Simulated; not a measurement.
## Ba4Ge3S9Cl2: Coordination and ¹³⁷Ba quadrupole coupling

Cell: a refined structure from the COD whose atoms were relaxed with PBE, the cell held.

Space group P6_3 (No. 173); a = 9.8200, c = 12.0544 Å, γ = 120.00°.

```csv
site,Wyckoff,site symmetry,x,y,z
Ba1,6c,1,0.6709,0.9238,0.0250
Ba7,2b,3..,0.6667,0.3333,0.2079
Ge,6c,1,0.8864,0.3323,0.8574
S15,6c,1,0.9173,0.3400,0.0375
S21,6c,1,0.7534,0.0722,0.2682
S27,6c,1,0.6654,0.1139,0.7938
Cl33,2b,3..,0.3333,0.6667,0.9678
Cl35,2a,3..,0.0000,0.0000,0.9919
```

One atom of each set is listed.

Level of theory: DFT, PBE, plane waves and PAW, scalar-relativistic, 420 eV cutoff, Γ-centred 3×3×2 k-points, fixed occupations.

Q(¹³⁷Ba) = 236.0 mb.

(1) Order the Ba environments from the weakest to the strongest quadrupole coupling.
A. Ba1: 2 Cl at 2.96–3.08 Å, 7 S at 3.19–3.92 Å
B. Ba7: 1 Cl at 3.13 Å, 6 S at 3.16–3.18 Å

Results:

(1) B (6.43 MHz, η = 0.00), A (38.8 MHz, η = 0.64).

An axis of threefold or higher order runs through Ba7, so V_zz lies along it and η is zero. Like point charges on the first shell alone (each adding as 1/d³) would give the same order.

Without spin–orbit coupling (the program notes it for Ba) the gradients can shift by some per cent, and by up to a factor of two, as the program warns.

Run time: the run behind this (36 atoms in its input) took 8.8 min on 4 threads of Intel Xeon Platinum 8488C (Sapphire Rapids). Launch command: `dft run input.yaml --threads 4 --pin off --max-ram 8192MiB --backend cpu --events-out ev --progress --plain --runs-dir out`. The host was shared, and the program was a development build.
